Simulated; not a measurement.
Energy landscape near a SrMg structure

All numbers below come from an electronic-structure code, DFT PBEsol, scalar-relativistic, plane waves, PAW.

Cutoff 420 eV; k points 12×12×8 on the computed 2-atom cell (Γ-centred); Gaussian smearing, width 0.10 eV; no spin polarisation.

Reference cell:

```
Sr Mg
1.0
     4.05167    0.00000    0.00000
    -2.02584    3.50885    0.00000
     0.00000    0.00000    5.58938
Sr Mg
1 1
Direct
  0.00000 0.00000 0.00000
  0.66667 0.33333 0.50000
```

Each variant moves atoms of this cell by the vectors given, if any (Å), and then applies a symmetric strain (tensor components, Cartesian axes). The reference cell isn't relaxed at this level. Energies are per atom at zero smearing, counted from the lowest variant. Pressure is positive in compression.

1. strain (xx yy zz yz xz xy, %) -3.47 -3.47 -4.97 0.00 0.00 0.00
2. strain (xx yy zz yz xz xy, %) 2.44 2.44 -0.56 0.00 0.00 0.00
3. no strain; moves: Sr1 (0.000, 0.000, 0.090)
4. strain (xx yy zz yz xz xy, %) -0.63 -2.94 -1.52 0.09 -0.05 2.00; moves: Sr1 (-0.026, -0.015, 0.000); Mg2 (0.026, 0.015, 0.000)
5. strain (xx yy zz yz xz xy, %) 4.49 4.49 5.99 0.00 0.00 0.00
6. no strain; moves: Mg2 (-0.032, 0.285, 0.242)

(1) Order the variants by energy, lowest first.

(2) Order them by pressure, highest first.

Results:

(1) 4 (0.0 meV/atom), 3 (2.2 meV/atom), 2 (11.7 meV/atom), 1 (12.0 meV/atom), 6 (46.6 meV/atom), 5 (63.6 meV/atom). Neighbours within 1 meV/atom are level.

(2) 1 (1.71 GPa), 4 (0.20 GPa), 6 (-0.28 GPa), 3 (-0.65 GPa), 2 (-1.19 GPa), 5 (-2.39 GPa).

Timing: 6 timed runs behind this (PBEsol single point; inputs of 2 atoms) took 16 to 87 s of wall time each (median 21 s), on one thread (processor not recorded). Launch command: `dft run input.yaml --threads 1 --pin off --max-ram 1331MiB --backend cpu --events-out ev --progress --plain --runs-dir out`. The program was a development build.
